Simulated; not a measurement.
Band gaps by level of theory, and what hangs on them

Gaps differ from one level of theory to the next, and quantities that depend exponentially on the gap inherit the difference many times over.

GaN is included as a familiar case. T = 500 K, k_BT = 0.04309 eV. HSE06 is the comparison here, not the truth.

Where the numbers come from: the PBEsol gap: PBEsol, on the PBEsol cell; the HSE06 gap: HSE06, on the PBEsol cell.

Working rules: opening = HSE06 − PBEsol; ratio = HSE06/PBEsol; n_i ∝ exp(−E_g/2k_BT), so decades = opening/(2k_BT ln 10); edge shift = 1239.8 nm × (1/first gap − 1/last gap).

```tsv
crystal	PBEsol gap (eV)	HSE06 gap (eV)	opening (eV)	ratio	change in n_i (decades)	edge shift (nm)
GaN (wurtzite), reference	1.88	3.19	1.310	1.70	6.6	271
ZnAl2Te4 (I-4, tI14)	1.56	2.32	0.760	1.49	3.8	260
ZnAl2Se4 (I-4, tI14)	2.20	3.34	1.140	1.52	5.7	192
ZnS (P6₃mc, hP40)	2.09	3.47	1.380	1.66	7.0	236
```

Runs started from generated or typed cells of the structure named: GaN. Whether these are the forms stable at ambient conditions was not checked: ZnAl2Te4 (I-4, tI14); ZnAl2Se4 (I-4, tI14); ZnS (P6₃mc, hP40). Spin–orbit coupling is left out unless named; in separate runs it moves the gap by ZnAl2Te4 (I-4, tI14) −0.27 eV (PBEsol), ZnAl2Se4 (I-4, tI14) −0.13 eV (PBEsol); it moves the gap of GaN by under 0.05 eV.

Worked for ZnAl2Se4 (I-4, tI14):

gap opening: 3.34 − 2.20 = 1.140 eV; ratio: 3.34/2.20 = 1.52; change in n_i: 1.140/(2 × 0.04309 × 2.3026) = 5.7 decades; edge shift: 1239.8/2.20 − 1239.8/3.34 = 192 nm.

By gap opening (highest first): ZnS (P6₃mc, hP40) (1.380 ± 0.099) ≈ GaN (1.310 ± 0.099), ZnAl2Se4 (I-4, tI14) (1.140 ± 0.099), ZnAl2Te4 (I-4, tI14) (0.760 ± 0.099). The ± follows from allowances picked for this note (PBEsol gap 0.07 eV, HSE06 gap 0.07 eV), carried to first order and added in quadrature; ≈ joins neighbours closer than their two ± added in quadrature.

All gaps of a row belong to one cell; the dearer levels use coarser meshes. Where several phases of a formula are at hand, those over 0.1 eV/atom above the lowest were not drawn (by r²SCAN where it compared them, else by the largest value; a layered or molecular lowest phase counts only with a dispersion term); other phases could lie lower still. Crystals of Pb, Bi, Tl or Hg, those whose gap spin–orbit coupling moves by over 0.3 eV, and those of Te, I or Sb with no such test at hand were not drawn. Rows are perfect crystals in the structures named, stable or not; films, defects and interfaces will differ. The rows are a sample and no shortlist: familiar crystals first, some related and some not, whatever their agreement with measurement; tables with many equal figures were not kept. Limits of the draw: first gap over 0.2 eV; no magnets, V to Ni, Ru, Rh, Os or Ir; no unfamiliar magnets, and cubic perovskites only if shown or known to be stable. As a rule kept out of such tables: 4f compounds, open-shell compounds run without a Hubbard term, cells found unstable in the tests at hand, cells close to a higher symmetry, and runs set to a pressure or over 12 % in volume from the crystal's fullest run.
